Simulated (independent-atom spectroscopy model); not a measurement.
**X-ray reflectivity of ZrO₂ / SiC**

Model calculation of the specular X-ray reflectivity by Parratt recursion with Névot-Croce roughness and Henke factors; no beam divergence or background; θ is the grazing angle of incidence, not 2θ. Photon energy 8047.8 eV; layers from the top.

```csv
layer,density (g/cm³),thickness (nm),roughness of its top (nm)
ZrO₂,5.45,4.29,0.54
SiC,3.21,substrate,0.66
```

```csv
θ (°),log₁₀ R
0.1,-0.01
0.15,-0.02
0.2,-0.03
0.25,-0.06
0.3,-0.64
0.35,-0.95
0.4,-1.18
0.45,-1.39
0.5,-1.58
0.55,-1.76
0.6,-1.95
0.65,-2.14
0.7,-2.33
0.75,-2.53
0.8,-2.74
0.85,-2.96
0.9,-3.18
0.95,-3.40
1,-3.61
1.05,-3.78
1.1,-3.90
1.15,-3.96
1.2,-4.00
1.25,-4.01
1.3,-4.03
1.35,-4.07
1.4,-4.11
1.45,-4.17
1.5,-4.24
1.55,-4.32
1.6,-4.42
1.65,-4.53
1.7,-4.65
1.75,-4.79
1.8,-4.93
1.85,-5.08
1.9,-5.24
1.95,-5.39
2,-5.53
2.05,-5.65
2.1,-5.74
2.15,-5.82
2.2,-5.88
2.25,-5.93
2.3,-5.98
2.35,-6.03
2.4,-6.09
2.45,-6.16
2.5,-6.24
2.55,-6.33
```

The reflectivity stays below one half from 0.3° on. Away from its ends the grid shows no minima deeper than 0.02 in log₁₀ R, and log₁₀ R is -6.3 at 2.55°.
